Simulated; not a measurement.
An input:

Input:
```yaml
crystal:
  lattice:
    - [0.0, 2.65, 2.65]
    - [2.65, 0.0, 2.65]
    - [2.65, 2.65, 0.0]
  atoms:
    - { symbol: P, position: [0.0, 0.0, 0.0] }
    - { symbol: P, position: [0.25, 0.25, 0.25] }
kpoints:
  mp_grid: { grid: [8, 8, 8] }
basis: { xc_grid: 2 }
hamiltonian:
  xc: pbe
  pseudopotentials: { kind: paw }
scf:
  occupations: { method: gaussian, width: 0.05 }
relax:
  f_tol: 0.02
  max_steps: 150
  cell: {}
output: { eigenvalues: true }
```

Problem. How many symmetry operations and irreducible k-points will the run report?

Solution. 48 operations, 29 of 512 k-points.

Problem. With a cutoff of 420 eV, how many plane waves at Γ in the starting cell, before it relaxes?

Solution. 725.

It took about 8 core-seconds (a rough figure) on shared server cores.

Space group Fd-3m (diamond). The start of the workflow was typed in or built on a structure type; neither database checked (COD, Materials Project) lists it. It is not the most stable phase at ambient conditions (black phosphorus, space group No. 64). The PBE relaxation kept the symmetry of its start; its stability against distortions is not shown here.

Potentials: the later of the program's two PAW sets.

The program is a plane-wave DFT code.
